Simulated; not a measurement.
Screening candidate structures of Si2Sb2Te

Computed with an electronic-structure code, DFT PBE, scalar-relativistic, plane waves, PAW. The screen uses 420 eV, coarse Γ-centred meshes (up to 0.6 Å⁻¹ on the start cell), Gaussian smearing of 0.2 eV, tolerances of 0.08 eV/Å and 0.8 GPa and 16 steps at most, with the symmetry of each start kept. No spin polarisation. Energies are free energies per atom, good to about 0.1 eV/atom between metallic cells, end volumes are rough, and groups of ends are read at 0.1 Å.

The candidates are structure types from databases with the species swapped, cells proposed by chemical analogy and random cells on Wyckoff sites, with guessed sizes.

```
 #                     made from                        sites  V start (Å³/atom)
 1   proposed by analogy (P-3m1)          Si 2d; Sb 2d; Te 1a               26.5
 2       random sites (P4_2/mmc)      Si 2b, 2c; Sb 4j; Te 2e               30.6
 3    proposed by analogy (R-3m)          Si 6c; Sb 6c; Te 3a               24.3
 4  proposed by analogy (Cmc2_1)          Si 8b; Sb 8b; Te 4a               32.1
 5        BaAg2As2 cell (I4/mmm)          Si 4d; Sb 4e; Te 2a               22.9
 6          Bi2TeSe2 cell (R-3m)          Si 6c; Sb 6c; Te 3a               27.3
 7           Mg2ZnP2 cell (P3m1)  Si 1c, 1b; Sb 1a, 1c; Te 1a               25.8
 8           random sites (P6mm)          Si 2b; Sb 2b; Te 1a               25.7
 9           random sites (P3m1)  Si 1c, 1c; Sb 1a, 1b; Te 1a               25.1
10        CeGe2Rh2 cell (I4/mmm)          Si 4e; Sb 4d; Te 2a               23.7
11           random sites (Cmmm)          Si 8o; Sb 8m; Te 4e               27.1
12           AlCr2B2 cell (Cmmm)          Si 4j; Sb 4i; Te 2a               21.4
13             random sites (P2)      Si 2e; Sb 1c, 1b; Te 1d               29.2
14             random sites (P1)  Si 1a, 1a; Sb 1a, 1a; Te 1a               25.3
15         random sites (P4/mmm)      Si 1c, 1b; Sb 2e; Te 1d               30.2
16    proposed by analogy (Imm2)          Si 4d; Sb 4d; Te 2b               27.9
17         random sites (Pmc2_1)  Si 2a, 2a; Sb 2a, 2b; Te 2a               28.0
18           random sites (Pmmn)  Si 2b, 2b; Sb 2a, 2b; Te 2a               29.0
19             WO2F2 cell (Cmcm)          Si 8f; Sb 8g; Te 4c               27.4
20   proposed by analogy (P-3m1)          Si 2c; Sb 2d; Te 1a               24.5
21          random sites (P-6m2)      Si 2h; Sb 1e, 1c; Te 1f               26.9
22           Y2AlSi2 cell (Immm)          Si 4h; Sb 4j; Te 2a               27.2
23          BaNi2As2 cell (C2/m)          Si 4i; Sb 4i; Te 2a               24.1
24          CaZn2N2 cell (P-3m1)          Si 2d; Sb 2d; Te 1b               20.8
```

**Question.** What does the screen give?

**Answer.** The lowest end has space group Cmc2_1 (No. 36) and 30.7 Å³/atom; only candidate 4 reaches it. The lowest start before relaxing, candidate 3, ends close behind. 4 other ends lie within 0.1 eV/atom of it, so the top isn't resolved yet.

```tsv
#	E start (eV/atom)	E end (eV/atom)	end group	V end (Å³/atom)	finished	same end as
4	0.73	0.00	Cmc2_1	30.7	yes	-
16	0.16	0.01	Imm2	30.6	yes	-
6	0.45	0.08	R-3m	24.0	yes	-
23	0.67	0.09	C2/m	25.7	stopped early	-
3	0.12	0.09	R-3m	24.3	yes	-
11	0.67	0.12	Cmmm	30.9	yes	-
1	0.15	0.14	P-3m1	27.8	yes	-
24	0.77	0.14	P-3m1	25.0	yes	-
10	0.40	0.15	I4/mmm	24.1	yes	-
18	0.87	0.15	P4/nmm	24.4	yes	-
7	0.68	0.16	P3m1	24.9	yes	-
20	0.31	0.17	P-3m1	27.8	yes	-
13	1.58	0.19	P2	25.2	stopped early	-
8	0.87	0.22	P6/mmm	25.3	yes	-
14	2.13	0.22	P1	27.4	stopped early	-
5	0.54	0.24	I4/mmm	25.2	yes	-
9	1.95	0.28	P3m1	27.8	stopped early	-
22	0.49	0.31	Immm	23.8	yes	-
19	2.17	0.31	Cmcm	25.9	stopped early	-
17	3.58	0.34	Pmc2_1	31.5	stopped early	-
12	1.58	0.36	Cmmm	24.2	yes	-
21	1.50	0.58	P-6m2	35.0	yes	-
2	2.95	0.77	P4_2/mmc	32.1	stopped early	-
15	1.70	0.88	P4/mmm	36.6	yes	-
```

Energies count from the lowest end; groups are read at 0.1 Å. Cells stopped early, at the step cap or the time limit, are upper bounds. Ends are matched loosely, so a merged end can be a slightly distorted copy, and ends listed apart can be strained forms of one structure.

Spin–orbit coupling, which can matter for Sb and Te, is left out. The runs shown took about 18 CPU minutes on Intel(R) Xeon(R) 6975P-C (Granite Rapids), a shared host. Some candidate types were left out of the draw beforehand, so a known form may be missing.
